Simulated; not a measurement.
# How far is this CaPb₃ from the hull?

Computed with DFT PBE, scalar-relativistic, plane waves, PAW. Settings: cutoff 420 eV, Γ-centred meshes spaced at most about 0.3 Å⁻¹, and about 0.25 Å⁻¹ or finer for metals (2π included), Gaussian smearing. No spin polarisation.

The zero of energy is the elements' standard structures at the same level; no fitted shifts are applied.

All energies are static (0 K, no zero-point motion). These runs have no spin–orbit coupling, which can matter for Pb.

The competitors are the elements and 5 reference phases of this chemical system (from databases or known types: Ca2Pb, Ca3Pb, Ca5Pb3, CaPb, CaPb3), relaxed at the same level; other known phases may be missing.

The candidate was reached from: random cell.

```cif
data_structure
_symmetry_space_group_name_H-M 'P6/mmm'
_symmetry_Int_Tables_number 191
_cell_length_a 6.7248
_cell_length_b 6.7248
_cell_length_c 3.4462
_cell_angle_alpha 90.000
_cell_angle_beta 90.000
_cell_angle_gamma 120.000
_cell_volume 134.97
loop_
_atom_site_label
_atom_site_type_symbol
_atom_site_symmetry_multiplicity
_atom_site_Wyckoff_symbol
_atom_site_fract_x
_atom_site_fract_y
_atom_site_fract_z
_atom_site_occupancy
Ca1 Ca 1 b 0.00000 0.00000 0.50000 1
Pb1 Pb 3 g 0.50000 0.00000 0.50000 1
```

**Question.** Where does it stand against these competitors?

**Answer.** Not the lowest form: another structure of the same formula lies lower. Its formation energy is -0.041 eV/atom. The lowest competing phase at this composition is this:

```csv
phase,space group,source,share of atoms,ΔE_f (eV/atom)
CaPb3,Pm-3m (No. 221),COD,1.0000,-0.329
```

The candidate lies 0.29 eV/atom above this phase. The candidate matches no cell in the subsets of the Crystallography Open Database and the Materials Project at hand. A phase this far over the hull is unlikely to be made.
